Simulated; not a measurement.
## Convergence test, Sn3Bi

Method: DFT r2SCAN, scalar-relativistic, plane waves, PAW.

```yaml
crystal:
  lattice:
    - [-0.00495, 3.80764, 3.86097]
    - [3.80811, 0.02067, 3.83534]
    - [3.87974, 3.85366, -0.05096]
  atoms:
    - { symbol: Sn, position: [0.00688, 0.98541, 0.01134] }
    - { symbol: Sn, position: [0.26493, 0.24611, 0.23991] }
    - { symbol: Sn, position: [0.76136, 0.74902, 0.73244] }
    - { symbol: Bi, position: [0.49968, 0.49302, 0.52934] }
```

| Property | Result |
| --- | --- |
| Γ-centred k-mesh | 6×6×6 |
| occupation rule | Gaussian smearing, 0.1 eV |
| spin treatment | unpolarised |
| valence charge of the PAW sets | Sn 14, Bi 15 |

The atoms stay fixed while the plane-wave cutoff is varied. ΔE is the energy extrapolated to zero smearing, less that of the reference run (600 eV). The cell was strained and its atoms displaced at random, so that forces don't vanish. Spin–orbit coupling is left out. Pressure is positive in compression and holds a correction for the finite cutoff (Pulay stress).

Times are rough; the reference took 2.9 min on 1 thread of Intel(R) Xeon(R) Processor @ 2.50GHz (Skylake/Cascade Lake), on a shared host, peak memory 1 GiB.

Task: Tried: 200, 250, 300, 350, 500, 600 eV. From which plane-wave cutoff on does the energy per atom stay within 100, 10 and 1 meV of the reference?

Result: 300 for 100 meV, 350 for 10 meV, 500 for 1 meV. The reference itself isn't shown to be converged. At 350 eV, where the energy is within 10 meV, force components already agree to within 0.001 eV/Å, where the largest force is 0.402 eV/Å.

```csv
cutoff (eV),ΔE (meV/atom),P (GPa),largest change of a force component (eV/Å),plane waves at Γ,wall time (s)
200,6313,0.44,0.111,729,55
250,683,-0.20,0.030,991,63
300,54.7,-0.32,0.005,1365,86
350,5.43,-0.32,0.001,1707,100
500,0.27,-0.36,0.000,2849,160
600,0.00,-0.36,0.000,3777,180
```